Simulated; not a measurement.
CaZrN₂ in space group R-3m (No. 166; Ca on 3a, Zr on 3b, N on 6c) at seven volumes, r²SCAN in a plane-wave PAW code, shape and atoms relaxed at each. One row is withheld.

| V (Å³/atom) | P (GPa) | gap on the k-mesh (eV) |
|---|---|---|
| 12.081 | 20.10 | 0.67 |
| 12.479 | 12.31 | 0.73 |
| 12.878 | ? | ? |
| 13.276 | 0.00 | 0.83 |
| 13.674 | -4.86 | 0.87 |
| 14.073 | -9.00 | 0.90 |
| 14.471 | -12.53 | 0.93 |

Question: Fit the shown pressures and predict the withheld one.

Answer: P = (3/2)B₀(x^(7/2) − x^(5/2))[1 + (3/4)(B′ − 4)(x − 1)] with x = (V₀/V)^(2/3). Least squares on the six rows gives V₀ = 13.275 Å³/atom, B₀ = 174 GPa, B′ = 4.25. At V = 12.878, x = 1.0204 and P = 5.64 GPa. The run itself gave 5.67 GPa.

Question: Do the same for the gap.

Answer: A parabola in y = ln(V/V₀) gives E_g = 0.83 + (1.4)y + (-3)y² eV; at y = -0.0304 that is 0.78 eV. The run gave 0.78 eV.

The workflow started from a Materials Project entry (that database holds measured and hypothetical structures alike); the Crystallography Open Database copy checked does not list it. Its standing as an ambient phase is unchecked. The r²SCAN relaxation kept the symmetry of its start; its stability against distortions is not shown here. The run is not spin-polarised. Scalar-relativistic: spin–orbit coupling is off unless named, which matters more the heavier the elements.

Potentials: the later of the program's two PAW sets.
